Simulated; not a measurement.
ZrSiO4:
Space group I4₁/amd, origin choice 1 (No. 141); a = 6.6774 Å, b = 6.6774 Å, c = 6.0235 Å, α = 90.00°, β = 90.00°, γ = 90.00°

```csv
atom,site,symmetry,x,y,z
Zr,4a,-4m2,0.0000,0.0000,0.0000
Si,4b,-4m2,0.0000,0.0000,0.5000
O,16h,.m.,0.3162,0.0000,0.0697
```
(The calculation used a cell of 12 atoms; values per cell refer to that cell.)

Relaxed at zero pressure with PBE (plane waves, PAW).

Problem. The volume is raised by 6 % and shape and atoms relax at that volume. What pressure results, and how do the axes share the change?

Solution. -9.8 GPa; a 2.5 %, b 2.5 %, c 0.9 %; the energy rises by 22 meV/atom.

Problem. The gap sampled on the k-mesh is 4.60 eV before. And after?

Solution. 4.28 eV.

Problem. Give the new structure.

Solution. 
Space group I4₁/amd, origin choice 1 (No. 141); a = 6.845 Å, b = 6.845 Å, c = 6.075 Å, α = 90.00°, β = 90.00°, γ = 90.00°

| atom | site | symmetry | x | y | z |
|---|---|---|---|---|---|
| Zr | 4a | -4m2 | 0.0000 | 0.0000 | 0.0000 |
| Si | 4b | -4m2 | 0.0000 | 0.0000 | 0.5000 |
| O | 16h | .m. | 0.3194 | 0.0000 | 0.0680 |

The phase is kept; no other phase was compared at this pressure.

Space group I4_1/amd. The cell was relaxed with PBE under the symmetry of its start. The run is not spin-polarised. Spin–orbit coupling is left out wherever it is not named.

Potentials: the later of the program's two PAW sets.
